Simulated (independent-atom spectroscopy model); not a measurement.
X-ray reflectivity of ZnSe / LiF / CeO₂ / Si₃N₄ / SrTiO₃

Simulated: specular X-ray reflectivity by Parratt recursion with Névot-Croce roughness and Henke factors; no beam divergence or background; θ is the grazing angle of incidence, not 2θ. Photon energy 8047.8 eV; layers from the top.

| layer | density (g/cm³) | thickness (nm) | roughness of its top (nm) |
| --- | --- | --- | --- |
| ZnSe | 4.65 | 8.53 | 0.13 |
| LiF | 2.6 | 2.93 | 0.48 |
| CeO₂ | 6.78 | 13.5 | 0.64 |
| Si₃N₄ | 2.97 | 22.3 | 0.39 |
| SrTiO₃ | 5.12 | substrate | 0.83 |

```
θ (°)  log₁₀ R
 0.07    -0.01
 0.09    -0.01
 0.11    -0.01
 0.13    -0.01
 0.15    -0.02
 0.17    -0.02
 0.19    -0.03
 0.21    -0.03
 0.23    -0.04
 0.25    -0.05
 0.27    -0.08
 0.29    -0.12
 0.31    -0.26
 0.33    -0.70
 0.35    -1.38
 0.37    -1.16
 0.39    -0.83
 0.41    -0.85
 0.43    -1.06
 0.45    -1.23
 0.47    -1.32
 0.49    -1.56
 0.51    -1.78
 0.53    -1.63
 0.55    -1.54
 0.57    -1.68
 0.59    -2.06
 0.61    -2.69
 0.63    -3.32
 0.65    -3.04
 0.67    -2.54
 0.69    -2.28
 0.71    -2.26
 0.73    -2.49
 0.75    -2.82
 0.77    -2.64
 0.79    -2.38
 0.81    -2.31
 0.83    -2.33
 0.85    -2.33
 0.87    -2.30
 0.89    -2.34
 0.91    -2.53
 0.93    -2.94
 0.95    -3.66
 0.97    -4.13
 0.99    -3.92
 1.01    -3.98
 1.03    -3.92
 1.05    -3.77
```

The reflectivity stays below one half from 0.33° on. Away from its ends the grid shows 7 minima deeper than 0.02 in log₁₀ R, and log₁₀ R is -3.8 at 1.05°.
